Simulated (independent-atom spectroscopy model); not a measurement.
Monte Carlo simulation with 6000 electron tracks, free-atom Dirac elastic cross sections and the Joy-Luo stopping power; no straggling, secondaries or channelling. Densities come from database cells, mostly DFT-relaxed, and some compounds are hypothetical. Beam energy 25 keV, normal incidence.

Problem. Which material comes closest to a target of 3900 for depth holding 99 % of tracks (nm)?
A. Rb₂Fe₂O₃ (3.462 g/cm³)
B. LaMo₁₂PbSe₁₆ (7.071 g/cm³)
C. Dy₄InIr (10.091 g/cm³)
D. MgCu₂ (5.811 g/cm³)

Solution. A. The values are Dy₄InIr 1400; LaMo₁₂PbSe₁₆ 1900; MgCu₂ 2300; Rb₂Fe₂O₃ 3800.

Run times: 4 timed runs behind this (inputs of 6 to 30 atoms) took 0.96 to 2.8 s of wall time each, on one thread of Intel Xeon at 2.6 GHz (Ice Lake). The hosts were shared with other jobs.
